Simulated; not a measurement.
Mg2ZnO3 in space group P-3m1 (No. 164; Mg on 2d, Zn on 1a, O on 2d, O on 1b) under volume change, plane-wave PAW LDA, shape and atoms relaxed at each volume.

```json
[
 {"V (Å³/atom)": "8.294", "E − E(relaxed) (meV/atom)": "49.7", "P (GPa)": "21.11", "gap on the k-mesh (eV)": "4.11"},
 {"V (Å³/atom)": "8.567", "E − E(relaxed) (meV/atom)": "20.9", "P (GPa)": "12.92", "gap on the k-mesh (eV)": "3.85"},
 {"V (Å³/atom)": "8.840", "E − E(relaxed) (meV/atom)": "5.0", "P (GPa)": "5.95", "gap on the k-mesh (eV)": "3.60"},
 {"V (Å³/atom)": "9.114", "E − E(relaxed) (meV/atom)": "0.0", "P (GPa)": "0.00", "gap on the k-mesh (eV)": "3.37"},
 {"V (Å³/atom)": "9.387", "E − E(relaxed) (meV/atom)": "4.5", "P (GPa)": "-5.08", "gap on the k-mesh (eV)": "3.16"},
 {"V (Å³/atom)": "9.661", "E − E(relaxed) (meV/atom)": "16.9", "P (GPa)": "-9.42", "gap on the k-mesh (eV)": "2.95"},
 {"V (Å³/atom)": "9.934", "E − E(relaxed) (meV/atom)": "36.3", "P (GPa)": "-13.12", "gap on the k-mesh (eV)": "2.76"}
]
```

What does a third-order Birch–Murnaghan fit give for V₀, B₀ and B′?

V₀ = 9.11 Å³/atom, B₀ = 183 GPa, B′ = 4.3.

How does the gap respond to pressure near equilibrium?

dE_g/d ln V ≈ -7.4 eV, so dE_g/dP = −(dE_g/d ln V)/B₀ ≈ 41 meV/GPa (for the gap sampled on this mesh).

The first step of the workflow began from a Materials Project structure, measured or hypothetical; the Crystallography Open Database copy checked does not list it. With Mg and Zn taken as one species the cell has the higher symmetry Fm-3m, so it may be an ordered model of a mixed-site phase. Whether it is the stable phase at ambient conditions was not checked. Symmetry was held in the LDA relaxation; phonons on a q-mesh show no instability.

Potentials: the later of the program's two PAW sets.
